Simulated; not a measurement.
The relaxed structure here is a generated cell of GaP: the first start was made by placing the elements on the sites of a structure type, and the end was not matched to a known phase here, so it may be hypothetical. Known forms of GaP include space group No. 216.

One stationary structure of GaP. The numbers are results of PBEsol (plane waves to 420 eV, PAW, scalar-relativistic), not measurements.

```
CELL_PARAMETERS angstrom
     -1.76587     1.76587     5.35347
      1.76587    -1.76587     5.35347
      1.76587     1.76587    -5.35347
ATOMIC_POSITIONS crystal
  Ga 0.75000 0.25000 0.50000
  Ga 0.00000 0.00000 0.00000
  P  0.50000 0.50000 0.00000
  P  0.25000 0.75000 0.50000
```

**Question.** Find the space group and the Wyckoff positions (tolerance 0.01 Å).

**Answer.** Space group I4₁/amd, origin choice 1 (No. 141); a = b = 3.5317 Å, c = 10.7069 Å, α = β = γ = 90.00°

```tsv
atom	site	symmetry	x	y	z
Ga	4a	-4m2	0.0000	0.0000	0.0000
P	4b	-4m2	0.0000	0.0000	0.5000
```

This is the AFLOW prototype AB_tI8_141_a_b ("40", as in NbP).

**Question.** Give the shortest distances between elements (the closest pairs, up to four, under 3.6 Å).

**Answer.** Ga–P 2.50 Å; P–P 3.21 Å; Ga–Ga 3.21 Å.

```json
{
 "volume_per_atom": "16.69 Å³",
 "density": "5.01 g/cm³",
 "band_gap": "no gap (metallic)",
 "Density of states at the Fermi level": "about 0.47 states/eV/atom (0.05 eV Fermi–Dirac broadening, 18×18×18 k-mesh)"
}
```

No spin polarisation in the result.

The run could not lose the symmetry of its start, so the end can be a saddle point.

All atoms sit on sites fixed by symmetry, so only the cell could relax.
